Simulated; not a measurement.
# NaCaGaS₃O₁₂: field gradients at two levels of theory

Cell: a computed structure from the Materials Project (it need not be an observed phase), atoms as given.

```
Na Ca Ga S O
1.0
     4.43439    2.56020    7.62004
    -4.43439    2.56020    7.62004
     0.00000   -5.12040    7.62004
Na Ca Ga S O
2 2 2 6 24
Direct
  0.49810 0.49810 0.49810
  0.99810 0.99810 0.99810
  0.64565 0.64565 0.64565
  0.14565 0.14565 0.14565
  0.34907 0.34907 0.34907
  0.84907 0.84907 0.84907
  0.72816 0.05660 0.46482
  0.46482 0.72816 0.05660
  0.05660 0.46482 0.72816
  0.55660 0.22816 0.96482
  0.96482 0.55660 0.22816
  0.22816 0.96482 0.55660
  0.69885 0.90302 0.49175
  0.49175 0.69885 0.90302
  0.90302 0.49175 0.69885
  0.40302 0.19885 0.99175
  0.99175 0.40302 0.19885
  0.19885 0.99175 0.40302
  0.26152 0.12594 0.52554
  0.52554 0.26152 0.12594
  0.12594 0.52554 0.26152
  0.62594 0.76152 0.02554
  0.02554 0.62594 0.76152
  0.76152 0.02554 0.62594
  0.38159 0.79168 0.59121
  0.59121 0.38159 0.79168
  0.79168 0.59121 0.38159
  0.29168 0.88159 0.09121
  0.09121 0.29168 0.88159
  0.88159 0.09121 0.29168
  0.55808 0.22727 0.45114
  0.45114 0.55808 0.22727
  0.22727 0.45114 0.55808
  0.72727 0.05808 0.95114
  0.95114 0.72727 0.05808
  0.05808 0.95114 0.72727
```

Sites (sets of like atoms) are named by element and the number of their first atom in this list.

First run. Level of theory: DFT, PBE, plane waves and PAW, scalar-relativistic, 420 eV cutoff, Γ-centred 3×3×3 k-points, Fermi–Dirac smearing 0.02 eV.

```json
{"site": "Na", "atom": "1", "V_zz (10²¹ V/m²)": "-0.69", "η": "0.00"}
{"site": "Ca", "atom": "3", "V_zz (10²¹ V/m²)": "1.18", "η": "0.00"}
{"site": "Ga", "atom": "5", "V_zz (10²¹ V/m²)": "-0.46", "η": "0.00"}
{"site": "S", "atom": "7", "V_zz (10²¹ V/m²)": "-2.65", "η": "0.44"}
{"site": "O13", "atom": "13", "V_zz (10²¹ V/m²)": "12.50", "η": "0.11"}
{"site": "O19", "atom": "19", "V_zz (10²¹ V/m²)": "16.78", "η": "0.19"}
{"site": "O25", "atom": "25", "V_zz (10²¹ V/m²)": "13.61", "η": "0.09"}
{"site": "O31", "atom": "31", "V_zz (10²¹ V/m²)": "15.47", "η": "0.40"}
```

Second run. The same atoms and settings, except that the functional is r2SCAN and the cutoff is 500 eV.

(1) What does the second run give?

Results:

(1) 

```csv
site,atom,V_zz,η,change of V_zz
Na,1,-0.71,0.00,-0.02
Ca,3,1.19,0.00,+0.01
Ga,5,-0.47,0.00,-0.01
S,7,-2.76,0.49,-0.11
O13,13,12.82,0.11,+0.32
O19,19,17.16,0.18,+0.38
O25,25,14.05,0.09,+0.44
O31,31,15.89,0.39,+0.42
```

The largest change of V_zz is on O25, from 13.61 to 14.05. In per cent, |V_zz| changes by +3 on Na, +1 on Ca, +4 on S, +2 to +3 on O (all sites that start above 0.5).

For the first run: The largest force is 0.7 eV/Å, so the atoms aren't at the calculated equilibrium and relaxing them would move these values.
For the second run: The largest force is 0.6 eV/Å, so the atoms aren't at the calculated equilibrium and relaxing them would move these values.

Cost: of two timed runs behind this (inputs of 36 atoms), the shorter took 1.8 min of wall time and the longer 3.1 min, on one thread of Arm Neoverse V2. Launch command: `dft run input.yaml --threads 1 --pin off --max-ram 2560MiB --backend cpu --events-out ev --progress --plain --runs-dir out`. The hosts were shared with other jobs. The program was a development build.
